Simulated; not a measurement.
Given:

MgSe:
```
CELL_PARAMETERS angstrom
      0.00000     2.73275     2.73275
      2.73275     0.00000     2.73275
      2.73275     2.73275     0.00000
ATOMIC_POSITIONS crystal
  Mg 0.50000 0.50000 0.50000
  Se 0.00000 0.00000 0.00000
```

This is the HSE06-relaxed structure.

**Question.** All from the unnamed program at the HSE06 level (PAW), unless another level is named. Estimate the smallest direct gap on the standard path.

**Answer.** 3.55 eV.

**Question.** Next, the conduction-band minimum?

**Answer.** at X (3 equivalent valleys).

**Question.** Next, the valence-band maximum?

**Answer.** at Γ.

Space group Fm-3m (rock salt). The HSE06 relaxation kept the symmetry of its start. The hybrid was solved on a coarse mesh, the path and, where they were found, the r²SCAN edge points; its band edges are the extreme levels among these. Spin–orbit coupling is left out wherever it is not named.

Potentials: the later of the program's two PAW sets.
